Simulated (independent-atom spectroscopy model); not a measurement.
KYP₂O₇: ion backscattering

Material: KYP₂O₇, density 3.141 g/cm³ (from a DFT-relaxed cell). Calculated for a thin film: kinematic factor at the mean atomic weight, Rutherford cross section in the laboratory frame with L'Ecuyer screening, area = atoms × cross section. Energy loss, isotope splitting and nuclear resonances are left out, resolution is ideal, and atoms about as light as the ion give no peak.

Conditions: 3 MeV ⁷Li ions, scattering angle 170°.

```tsv
energy (keV)	assignment	relative intensity	kinematic factor	cross section (b/sr)
463	O	19.7	0.1544	0.0552
1201	P	27.1	0.4005	0.266
1460	K	22.6	0.4867	0.444
2192	Y	100.0	0.7306	1.96
```

**Question.** How do the shares of the listed intensity compare with the atomic fractions?

**Answer.** Y: 59.0 % of the intensity, 9.1 % of the atoms; P: 16.0 % of the intensity, 18.2 % of the atoms; K: 13.4 % of the intensity, 9.1 % of the atoms; O: 11.6 % of the intensity, 63.6 % of the atoms. The Rutherford cross section grows roughly as Z².
